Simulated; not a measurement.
Property card for two-dimensional Ge2H

Ge₂H:
```
CELL_PARAMETERS angstrom
      4.05767     0.00000     0.00000
     -2.02883     3.51404     0.00000
      0.00000     0.00000    41.00000
ATOMIC_POSITIONS crystal
  Ge 0.00000 0.00000 0.45028
  Ge 0.33333 0.66667 0.46964
  Ge 0.33333 0.66667 0.53036
  Ge 0.00000 0.00000 0.54972
  H  0.00000 0.00000 0.41232
  H  0.00000 0.00000 0.58768
```
Free-standing layer in the xy plane with vacuum along z and no interaction between images.

Method: PBE (plane waves, PAW). Lattice and atoms are relaxed at this level; other levels are named.

**Structure**

- In-plane lattice: a = 4.058 Å
- Distance between the outermost nuclei: 7.19 Å

**Electronic structure**

- Band gap: 0.41 eV (direct)
- Valence-band maximum: at Γ
- Conduction-band minimum: at Γ
- Ionisation potential (Kohn–Sham): 4.54 eV
- Electron affinity (Kohn–Sham): 4.13 eV
- Electron effective mass, in the valley at Γ: 0.063 mₑ
- Hole effective mass, in the valley at Γ: band 1: 0.51 mₑ; band 2: 0.045 mₑ
- Electron effective mass with spin–orbit coupling, in the valley at Γ: 0.063 mₑ
- Hole effective mass with spin–orbit coupling, in the valley at Γ: 0.074 mₑ
- Gap with spin–orbit coupling: 0.31 eV

Space group P-6m2 (lonsdaleite (0001) sheet of 2 bilayers). The layer was typed in or built on a layer type; whether it exists free-standing was not checked. The cell was relaxed with PBE under the symmetry of its start; whether a distortion lowers the energy is not shown. Scalar-relativistic: spin–orbit coupling is off unless named, which matters more the heavier the elements.

Potentials: the later of the program's two PAW sets.
